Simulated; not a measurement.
The relaxed structure here is a generated cell of Ag: the first start was made by a random draw of sites in a space group, and the end was not matched to a known phase here, so it may be hypothetical. Known forms of Ag include space group No. 225.

The end point of a relaxation of Ag. Space group P4/mbm (No. 127). Computed with PBEsol (plane waves to 420 eV, PAW, scalar-relativistic).

Space group P4/mbm (No. 127); a = b = 5.293 Å, c = 2.696 Å, α = β = γ = 90.00°

```csv
atom,site,symmetry,x,y,z
Ag,4h,m.2m,0.1855,0.3145,0.5000
```

For Ag, the volume per atom comes out as 18.88 Å³. The band gap is no gap (metallic), the density of states at the Fermi level comes out as about 0.25 states/eV/atom (0.05 eV Fermi–Dirac broadening, 9×9×17 k-mesh) and the shortest distances is Ag–Ag 2.70 Å. The k-mesh comes out as 9×9×17.

No spin polarisation in the result.

The run could not lower the symmetry of its start; a shaken copy of this end point relaxes with PBEsol to Fm-3m (No. 225), 0.31 eV/atom lower.
